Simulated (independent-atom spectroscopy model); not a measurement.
**Ti₅Te₄: electron backscattering and penetration**

Material: Ti₅Te₄, density 6.391 g/cm³ (from a cell in the Crystallography Open Database). Monte Carlo simulation with 6000 electron tracks, free-atom Dirac elastic cross sections and the Joy-Luo stopping power; no straggling, secondaries or channelling.

Beam tilt 60° from the normal.

```tsv
beam (keV)	backscatter coefficient	mean exit energy / beam energy	depth holding 99 % of tracks (nm)	median deposition depth (nm)	radius holding 90 % of exits (nm)
3	0.52	0.76	72	17	42
5	0.53	0.77	150	36	90
30	0.55	0.81	2700	710	1600
```

Run: 0.98 s of CPU time on 1 thread of Intel(R) Xeon(R) Processor @ 2.60GHz (shared host), peak memory 0.87 GiB.
